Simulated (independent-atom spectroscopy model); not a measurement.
Electron backscattering and penetration of NaSm₂Se₃

Material: NaSm₂Se₃, density 6.047 g/cm³ (from a DFT-relaxed cell). Monte Carlo simulation with 6000 electron tracks, free-atom Dirac elastic cross sections and the Joy-Luo stopping power; no straggling, secondaries or channelling.

Beam tilt 70° from the normal.

```tsv
beam (keV)	backscatter coefficient	mean exit energy / beam energy	depth holding 99 % of tracks (nm)	median deposition depth (nm)	radius holding 90 % of exits (nm)
3	0.60	0.78	74	16	47
10	0.63	0.83	470	110	270
30	0.65	0.85	2800	700	1500
```

Run: 0.97 s of CPU time on 1 thread of Intel(R) Xeon(R) Processor @ 2.60GHz (shared host), peak memory 0.87 GiB.
